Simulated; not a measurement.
TiPbO3 (cubic perovskite)

```cif
data_O3PbTi
_chemical_formula_sum 'Pb1 Ti1 O3'
_space_group_name_H-M_alt 'P 1'
_space_group_IT_number 1
_cell_length_a 3.96644
_cell_length_b 3.96644
_cell_length_c 3.96644
_cell_angle_alpha 90.000
_cell_angle_beta 90.000
_cell_angle_gamma 90.000
loop_
_space_group_symop_operation_xyz
  'x, y, z'
loop_
_atom_site_label
_atom_site_type_symbol
_atom_site_fract_x
_atom_site_fract_y
_atom_site_fract_z
_atom_site_occupancy
Pb1 Pb 0.00000 0.00000 0.00000 1
Ti1 Ti 0.50000 0.50000 0.50000 1
O1 O 0.00000 0.50000 0.50000 1
O2 O 0.50000 0.50000 0.00000 1
O3 O 0.50000 0.00000 0.50000 1
```

This relaxed cell (volume V₀) is scaled evenly in all directions, its shape held. Symmetry pins the atoms to their sites.

All values below come from PBE (plane waves to 420 eV, PAW, scalar-relativistic). k mesh 8×8×8 (Γ-centred), Fermi-Dirac smearing 0.05 eV. E stands for the smeared free energy. Stress and pressure are positive under compression. Spin-orbit coupling is left out, though Pb is heavy. This is a high-temperature form of TiPbO3. TiPbO3 is run without spin polarisation. TiPbO3 was relaxed with its symmetry unable to fall. ΔE is measured from the relaxed starting cell.

```json
[
 {"V (Å³/cell)": "52.42", "P (GPa)": "44.4", "ΔE (meV/atom)": "236.6"},
 {"V (Å³/cell)": "54.91", "P (GPa)": "29.4", "ΔE (meV/atom)": "122.5"},
 {"V (Å³/cell)": "57.41", "P (GPa)": "17.4", "ΔE (meV/atom)": "50.3"},
 {"V (Å³/cell)": "59.91", "P (GPa)": "7.7", "ΔE (meV/atom)": "11.6"},
 {"V (Å³/cell)": "62.40", "P (GPa)": "0.0", "ΔE (meV/atom)": "0.0"},
 {"V (Å³/cell)": "64.90", "P (GPa)": "-6.2", "ΔE (meV/atom)": "___"},
 {"V (Å³/cell)": "67.40", "P (GPa)": "-11.2", "ΔE (meV/atom)": "37.4"},
 {"V (Å³/cell)": "69.89", "P (GPa)": "-15.2", "ΔE (meV/atom)": "78.8"},
 {"V (Å³/cell)": "72.39", "P (GPa)": "___", "ΔE (meV/atom)": "131.3"}
]
```

Question: Fill in the missing entries.

Answer: 
- 64.90, ΔE (meV/atom): 10.0
- 72.39, P (GPa): -18.4

(Under strain, the slope of the energy per volume gives the stress and its curvature an elastic modulus.)
